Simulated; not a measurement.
A starting guess for LiNbO3:

```
CELL_PARAMETERS angstrom
      2.57400     1.48610     4.62100
     -2.57400     1.48610     4.62100
      0.00000    -2.97220     4.62100
ATOMIC_POSITIONS crystal
  Li 0.71940 0.71940 0.71940
  Li 0.21940 0.21940 0.21940
  Nb 0.00100 0.00100 0.00100
  Nb 0.50100 0.50100 0.50100
  O  0.64200 0.88999 0.28051
  O  0.88999 0.28051 0.64200
  O  0.28051 0.64200 0.88999
  O  0.14200 0.78051 0.38999
  O  0.38999 0.14200 0.78051
  O  0.78051 0.38999 0.14200
```

Q: What pressure and largest force component does PBEsol (plane waves, PAW) find here?

A: -0.5 GPa and 0.12 eV/Å.

Q: Cell and atoms are relaxed under the start's symmetry. What changes?

A: The volume shrinks by 0.8 % and the energy falls by less than 1 meV/atom; space group R3c. Structure at the end of this first relaxation, on a 6×6×6 k-mesh:
```
CELL_PARAMETERS angstrom
      2.56703     1.48208     4.60906
     -2.56703     1.48208     4.60906
      0.00000    -2.96415     4.60906
ATOMIC_POSITIONS crystal
  Li 0.71920 0.71920 0.71920
  Li 0.21920 0.21920 0.21920
  Nb 0.00154 0.00154 0.00154
  Nb 0.50154 0.50154 0.50154
  O  0.63995 0.89078 0.28142
  O  0.89078 0.28142 0.63995
  O  0.28142 0.63995 0.89078
  O  0.13995 0.78142 0.39078
  O  0.39078 0.13995 0.78142
  O  0.78142 0.39078 0.13995
```

The PBEsol relaxation kept the symmetry of its start. No spin polarisation was allowed.

Potentials: the earlier of the program's two PAW sets. The files were generated under PBE; for other functionals the program regenerates the frozen cores, and for LDA and PBEsol the local potential too.
